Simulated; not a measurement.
A starting guess for Nb:

```xyz
2
Lattice="0.0000 3.0553 3.0553 3.0553 0.0000 3.0553 3.0553 3.0553 0.0000" Properties=species:S:1:pos:R:3 pbc="T T T"
Nb     0.0000     0.0000     0.0000
Nb     1.5276     1.5276     1.5276
```

What pressure does the unnamed program at the PBE level (PAW) find here?

-5.5 GPa.

Cell and atoms are relaxed under the start's symmetry. What changes?

The volume shrinks by 9.7 % and the energy changes by -53 meV/atom; space group Fd-3m. Structure at the end of this first relaxation, on a coarse k-mesh:
```xyz
2
Lattice="0.0000 2.9534 2.9534 2.9534 0.0000 2.9534 2.9534 2.9534 0.0000" Properties=species:S:1:pos:R:3 pbc="T T T"
Nb     0.0000     0.0000     0.0000
Nb     1.4767     1.4767     1.4767
```

The start of the workflow was typed in or built on a structure type; neither database checked (COD, Materials Project) lists it. It is not the phase usual at ambient conditions (space group No. 229). The PBE relaxation kept the symmetry of its start; whether a distortion lowers the energy is not shown. The run is not spin-polarised.

Potentials: the later of the program's two PAW sets.
